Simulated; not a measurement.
A run. Input:

Input:
```yaml
crystal:
  lattice:
    - [3.3789918534, 0.0, 0.0]
    - [-1.6894959267, 2.9262927842, 0.0]
    - [0.0, 0.0, 5.288792898]
  atoms:
    - { symbol: Sc, position: [0.3333333333, 0.6666666667, 0.5261968517] }
    - { symbol: Ge, position: [0.6666666667, 0.3333333333, 0.9992323509] }
    - { symbol: C, position: [0.3333333333, 0.6666666667, 0.0926703975] }
    - { symbol: N, position: [0.6666666667, 0.3333333333, 0.6318904] }
kpoints:
  mp_grid: { grid: [9, 9, 5] }
hamiltonian:
  xc: pbesol
  pseudopotentials: { paw: { folder: ./paw }, kind: paw }
scf:
  occupations: { method: fixed }
dielectric: { raman: true }
```

Output (shortened):

```
Pseudopotential: Sc, paw, valence charge 11
Pseudopotential: Ge, paw, valence charge 14
Pseudopotential: C, paw, valence charge 4
Pseudopotential: N, paw, valence charge 5
Functional definition: PBEsol
Crystal: 4 atoms, lattice volume = 52.295 Å³
Basis set: ecut = 420 eV, 1049 PW (Γ), exchange–correlation on 48×48×72 points (8 copies of the dense FFT grid, shifted against one another)
Bands: 21, of which v1, the nominal top of the filled ones, is band 17 counted from 1 (16 counted from 0)
Symmetry: 6 space group operations
k-points: 115 of 405 (irreducible under 2 space group operations, time reversal used)
SCF iter   1: F=—  HF=-6994.119801 eV  |F-HF|=—  |Δ(HF+E_count)|=         —  Δρ=9.56e-2  dr2=6.75e0  ethr=3.10e-3  ⟨swp⟩=3.9  Hψ=9235  notcnv=0  defer=37
preconditioner: auto → Resta (q_TF=auto, 2.539 Å⁻¹)
SCF iter   2: F=—  HF=-6992.330188 eV  |F-HF|=—  |Δ(HF+E_count)|=    1.79e0  Δρ=3.93e-2  dr2=8.66e-1  ethr=3.10e-3  ⟨swp⟩=2.2  Hψ=4720  notcnv=0  defer=126
SCF iter   3: F=—  HF=-6992.148721 eV  |F-HF|=—  |Δ(HF+E_count)|=   1.81e-1  Δρ=1.84e-2  dr2=2.09e-1  ethr=2.55e-3  ⟨swp⟩=2.3  Hψ=4266  notcnv=0  defer=117
SCF iter   4: F=—  HF=-6992.116681 eV  |F-HF|=—  |Δ(HF+E_count)|=   3.20e-2  Δρ=7.70e-3  dr2=2.40e-2  ethr=6.14e-4  ⟨swp⟩=2.0  Hψ=3605  notcnv=0  defer=206
SCF iter   5: F=—  HF=-6992.115869 eV  |F-HF|=—  |Δ(HF+E_count)|=   8.12e-4  Δρ=2.29e-3  dr2=3.70e-3  ethr=7.05e-5  ⟨swp⟩=2.3  Hψ=3988  notcnv=0  defer=227
SCF iter   6: F=—  HF=-6992.115607 eV  |F-HF|=—  |Δ(HF+E_count)|=   2.62e-4  Δρ=7.60e-4  dr2=2.79e-4  ethr=1.09e-5  ⟨swp⟩=2.4  Hψ=3782  notcnv=0  defer=227
SCF iter   7: F=—  HF=-6992.115787 eV  |F-HF|=—  |Δ(HF+E_count)|=   1.80e-4  Δρ=1.59e-4  dr2=1.68e-5  ethr=8.20e-7  ⟨swp⟩=2.0  Hψ=4191  notcnv=0  defer=227
SCF iter   8: F=—  HF=-6992.115785 eV  |F-HF|=—  |Δ(HF+E_count)|=   1.48e-6  Δρ=7.18e-5  dr2=1.89e-6  ethr=4.95e-8  ⟨swp⟩=2.0  Hψ=3910  notcnv=0  defer=9
SCF iter  13: F=-6992.115787 eV  HF=-6992.115787 eV  |F-HF|=1.82e-12  |Δ(HF+E_count)|=  7.09e-11  Δρ=1.36e-7  dr2=8.76e-12  ethr=1.00e-12  ⟨swp⟩=1.0  Hψ=6200  notcnv=0
SCF 1 converged in 13 iterations: F = -6992.115787 eV  dr2 = 8.76e-12
NSCF: frozen V_eff on 6 k-points
DFPT response loops at Γ: preconditioner auto → Resta (q_TF=auto, 2.539 Å⁻¹)  ε∞=5.2 (no band partly filled) …
── the response to a field inside a basis, on 10×10×6 k-points: an SCF that follows is theirs, and a resumed run solves both again ──
Crystal: 4 atoms, lattice volume = 52.295 Å³
Bands: 18, of which v1, the nominal top of the filled ones, is band 17 counted from 1 (16 counted from 0)
k-points: 165
SCF iter   1: F=—  HF=-6992.111170 eV  |F-HF|=—  |Δ(HF+E_count)|=         —  Δρ=1.83e-4  dr2=4.53e-6  ethr=1.00e-1
preconditioner: auto → Resta (q_TF=auto, 2.539 Å⁻¹)
SCF iter   2: F=—  HF=-6992.111173 eV  |F-HF|=—  |Δ(HF+E_count)|=   2.66e-6  Δρ=1.05e-4  dr2=1.49e-6  ethr=1.33e-8
SCF iter   3: F=—  HF=-6992.111174 eV  |F-HF|=—  |Δ(HF+E_count)|=   1.26e-6  Δρ=2.54e-5  dr2=1.78e-7  ethr=4.37e-9
SCF iter   4: F=—  HF=-6992.111174 eV  |F-HF|=—  |Δ(HF+E_count)|=   1.34e-9  Δρ=5.87e-6  dr2=1.68e-8  ethr=5.22e-10
SCF iter   5: F=—  HF=-6992.111174 eV  |F-HF|=—  |Δ(HF+E_count)|=  2.58e-10  Δρ=2.18e-6  dr2=1.95e-9  ethr=4.95e-11
SCF iter   6: F=—  HF=-6992.111174 eV  |F-HF|=—  |Δ(HF+E_count)|=   1.43e-9  Δρ=1.01e-6  dr2=5.30e-10  ethr=5.74e-12
SCF iter   7: F=-6992.111174 eV  HF=-6992.111174 eV  |F-HF|=1.82e-12  |Δ(HF+E_count)|=  1.46e-11  Δρ=2.64e-7  dr2=3.58e-11  ethr=1.56e-12
SCF 1 converged in 7 iterations: F = -6992.111174 eV  dr2 = 3.58e-11
DFPT response loops at Γ: mixed as the last ones told, above
DFPT response loops at Γ: mixed as the last ones told, above
SCF converged after 13 iterations
Free energy (F): -6992.115787 eV
Harris-Foulkes:  -6992.115787 eV  (|F-HF|=1.82e-12)
Internal energy: -6992.115787 eV  (E = F + TS)
E sigma→0 (E₀):  -6992.115787 eV
Fermi energy:    9.555832 eV
--- Per-component energies (eV) ---
  E_band       = -244.267056
  E_kinetic    = 517.078705
  E_local      = -3154.640175  (includes V_loc(G=0)·N_el)
  E_nonlocal   = 423.332010
  E_hartree    = 1385.876755
  E_xc         = -262.489291
  E_vxc        = -304.186929  (∫ρ·V_xc dr)
  E_paw        = -3161.772303  (= ΣΔE_a)
  E_vpaw       = -497.605115  (= ΣTr[D̂ρ^β])
  E_aug_tail   = 0.000953  (compensation charges beyond the density's cutoff)
  E_ewald      = -2740.598602
  E_core_change = 1.096162  (= ΣΔE_core)
  E_smearing   =  0.000000  (= −TS)
  E_closure    =  0.000000  (closes the sum)
  Σ components = -6992.115787   (vs F -6992.115787, Δ=0.00e0)
  [band-id]    e_kinetic+e_local+e_nonlocal+2·e_hartree+e_vxc+e_vpaw+e_augmentation_tail = -244.267041   (vs E_band -244.267056, Δ=1.51e-5)
--- Band table (eV; the first three rows and the last of 115) ---
  k-point 0: bands = ["-37.8209", "-16.6602", "-16.5074", "-16.5074", "-14.2211", "-14.1301", "-14.1301", "-14.0974", "-14.0974", "-4.7384", "-1.9583", "4.2808", "7.0565", "7.0565", "9.3891", "9.3891", "9.5396", "12.1389", "13.7110", "13.7110", "14.4578"]
  k-point 1: bands = ["-37.8209", "-16.6624", "-16.5075", "-16.5075", "-14.2205", "-14.1300", "-14.1300", "-14.0974", "-14.0974", "-4.6445", "-2.1296", "4.5179", "7.0590", "7.0590", "9.0236", "9.3578", "9.3578", "12.3835", "13.8507", "13.8507", "15.0750"]
  k-point 2: bands = ["-37.8209", "-16.6660", "-16.5075", "-16.5075", "-14.2196", "-14.1300", "-14.1300", "-14.0973", "-14.0973", "-4.4664", "-2.4251", "4.9642", "7.0626", "7.0626", "8.2376", "9.3099", "9.3099", "12.9986", "14.0935", "14.0935", "14.8599"]
  k-point 114: bands = ["-37.7870", "-16.8342", "-16.6297", "-16.6071", "-14.1959", "-14.1401", "-14.1234", "-14.1010", "-14.0764", "-3.4875", "-0.7909", "3.1863", "5.7847", "6.3971", "7.3788", "8.0738", "9.0544", "12.6104", "13.0074", "14.0922", "15.4403"]
--- Dielectric response (ions clamped): 3 representative field directions + reference, inside a basis on a mesh of 600 k-points (Σ response iterations 27) ---
  ε∞ (high-frequency dielectric tensor):
        8.332834     0.000000     0.000000
        0.000000     8.332834     0.000000
        0.000000     0.000000     7.900607
  Born effective charges Z* (e; rows j = field, columns β = displacement):
    site 0:
         3.20333    0.00000    0.00000
         0.00000    3.20333    0.00000
         0.00000    0.00000    3.49951
    site 1:
         2.84386    0.00000    0.00000
         0.00000    2.84386    0.00000
         0.00000    0.00000    2.76289
    site 2:
        -2.76438    0.00000    0.00000
         0.00000   -2.76438    0.00000
         0.00000    0.00000   -2.99954
    site 3:
        -3.28281    0.00000    0.00000
         0.00000   -3.28281    0.00000
         0.00000    0.00000   -3.26285
  Z* charge neutrality: 4.255e-2 e pre-enforcement
  solved inside a basis spanned on kpoints, on 10×10×6 k-points transformed towards the longest dipole …
  Raman tensors (in the event stream and the table raman_tensors.tsv) …
```

Cost: roughly 17 core-minutes on shared cores.

Space group P3m1. The start of the workflow was typed in or built on a structure type; neither database checked (COD, Materials Project) lists it. Whether it is the stable phase at ambient conditions was not checked. The PBEsol relaxation kept the symmetry of its start; whether a distortion lowers the energy is not shown. The run is not spin-polarised. Scalar-relativistic: spin–orbit coupling is off unless named, which matters more the heavier the elements.

Potentials: the earlier of the program's two PAW sets. The files were generated under PBE; for other functionals the program regenerates the frozen cores, and for LDA and PBEsol the local potential too.

The program is a plane-wave DFT code.
